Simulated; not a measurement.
Consider the following.

CoC (zinc blende, F-43m), a = b = c = 4.230 Å, α = β = γ = 90.00°; the cell used has 2 atoms.

This is the r²SCAN-relaxed structure.

Q: All from plane-wave PAW r²SCAN, unless another level is named. Give the electronic character.

A: metallic (no gap).

Q: What about the formation energy from the elements (no fitted shifts)?

A: 0.64 eV/atom.

Q: Next, the density of states at the Fermi level?

A: 0.34 states/eV per atom (mean over ±0.08 eV).

The start of the workflow was typed in or built on a structure type; neither database checked (COD, Materials Project) lists it. Its standing as an ambient phase is unchecked. The r²SCAN relaxation kept the symmetry of its start; whether a distortion lowers the energy is not shown. The workflow began spin-polarised and lost its moments. The volume moved by 60 % from the start of the relaxation. Its formation energy is positive at this level, so the cell may be metastable or incomplete. The references are the lowest solids computed at this level, not always the standard phases.

Potentials: the earlier of the program's two PAW sets. The files were generated under PBE; for other functionals the program regenerates the frozen cores, and for LDA and PBEsol the local potential too.
